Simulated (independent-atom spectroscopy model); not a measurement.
# Simulated characterisation of PIr₂

Density 16.271 g/cm³ (from a cell in the Crystallography Open Database); formula mass 415 g/mol; mass fractions P 7.5 %, Ir 92.5 %.

**Electron-excited X-ray lines.** Simulated for a thin foil from relativistic binary-encounter-Bethe cross sections with tabulated yields, Coster-Kronig feeding and branching; no absorption or detector response. Only a fixed set of main lines is modelled (Kα, Kβ; from Sc Lℓ, Lη, Lα, Lβ1-4,6,15, Lγ1-3; from Gd Mα and Mβ, which are rough), and Siegbahn partners within 80 eV are merged at their weighted mean. Lines under 0.5 % are left out.

Conditions: 200 keV beam, spectrum up to 10 keV.

```
energy (keV)  assignment  relative intensity
       1.979    Ir Mα1,2               100.0
       2.010     P Kα1,2                28.0
       2.052       Ir Mβ                38.7
       2.136     P Kβ1,3                 1.2
       8.041       Ir Lℓ                 3.0
       9.167    Ir Lα1,2                62.7
       9.650       Ir Lη                0.63
```

**Photon attenuation.** Computed as the mass-weighted sum of elemental attenuation coefficients from the Elam tables.

```tsv
hν (keV)	μ/ρ (cm²/g)	half-value layer (mm)	photo (%)	coherent (%)	incoherent (%)
5	593.0	0.000718	98.8	1.2	0.0
8.048	180.1	0.00237	97.0	2.9	0.0
11.6	174.3	0.00244	97.8	2.2	0.0
20	68.13	0.00625	96.9	2.9	0.1
46.5	7.523	0.0566	90.4	8.3	1.3
100	4.507	0.0945	93.7	4.0	2.3
300	0.3341	1.28	67.6	7.5	24.9
356	0.2421	1.76	60.0	7.5	32.5
570	0.1194	3.57	38.6	6.2	55.2
661.7	0.1002	4.25	32.7	5.5	61.8
```

**Photoelectron survey.** Simulated survey. Each area is atoms × Dirac-Hartree-Slater cross section × dipole angular factor (unpolarised light) × TPP-2M mean free path, with flat transmission and tabulated elemental binding energies, so there are no chemical shifts. The TPP-2M gap parameter is set to 0, which shortens the paths if the solid is an insulator. The tabulated P 2p energy lies about 5 eV above that of elemental phosphorus, near the values of phosphates. At this photon energy non-dipole terms are ignored and TPP-2M is extrapolated. Listed are full shells bound by more than 14 eV, with kinetic energy above 150 eV and area above 1 % of the strongest (a doublet is listed only if both partners pass the cuts on binding and kinetic energy, and then whole if its stronger partner passes 1 %); Auger lines and the 2s levels of N, O and F are left out, and shallow levels are bands in real solids.

Conditions: photon energy 2984.3 eV, 45° between source and analyser.

```tsv
binding energy (eV)	assignment	relative intensity
48.0	Ir 5p3/2	3.9
60.8	Ir 4f7/2	10.6
63.0	Ir 5p1/2	2.0
63.8	Ir 4f5/2	8.5
95.2	Ir 5s	1.8
189.3	P 2s	1.4
296.3	Ir 4d5/2	32.2
311.9	Ir 4d3/2	22.9
495.8	Ir 4p3/2	20.9
577.8	Ir 4p1/2	9.6
691.1	Ir 4s	7.2
2040.0	Ir 3d5/2	100.0
2116.0	Ir 3d3/2	68.1
2145.5	P 1s	9.7
```

**X-ray optical constants.** Calculated from Henke scattering factors for independent atoms, n = 1 − δ + iβ; rough below about 100 eV and near edges. The attenuation length counts photoabsorption alone, and no critical angle is given where β exceeds 0.3 δ.

```csv
hν (eV),δ,β,attenuation length (μm),critical angle (°)
91.84,7.082e-02,3.105e-02,0.0346,–
277,9.151e-03,1.097e-02,0.0325,–
279,9.097e-03,1.085e-02,0.0326,–
392.4,6.452e-03,6.316e-03,0.0398,–
1253.6,1.192e-03,3.539e-04,0.222,2.80
1840,4.901e-04,1.066e-04,0.503,1.79
2293.2,3.470e-04,2.240e-04,0.192,–
22162.9,5.568e-06,3.611e-07,12.3,0.191
```

The total electron density is 3.99 per Å³.
